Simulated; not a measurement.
Ta (bcc (W type)), relaxed and computed with several functionals (plane waves, PAW).

```json
[
 {"functional": "r²SCAN", "a (Å)": "3.305"},
 {"functional": "PBEsol", "a (Å)": "3.281"},
 {"functional": "PBE", "a (Å)": "3.319"},
 {"functional": "LDA", "a (Å)": "3.253"},
 {"functional": "r²SCAN+D4", "a (Å)": "3.301"},
 {"functional": "PBE+D3(BJ)", "a (Å)": "3.286"}
]
```

All cells were relaxed under the symmetry of their starts (and spin orders); stability against distortions was not tested throughout. Rows with no word on spin ran without spin polarisation. Scalar-relativistic: spin–orbit coupling is off unless named, which matters more the heavier the elements.

Potentials: the earlier of the program's two PAW sets. The files were generated under PBE; for other functionals the program regenerates the frozen cores, and for LDA and PBEsol the local potential too.

The program is a plane-wave DFT code.
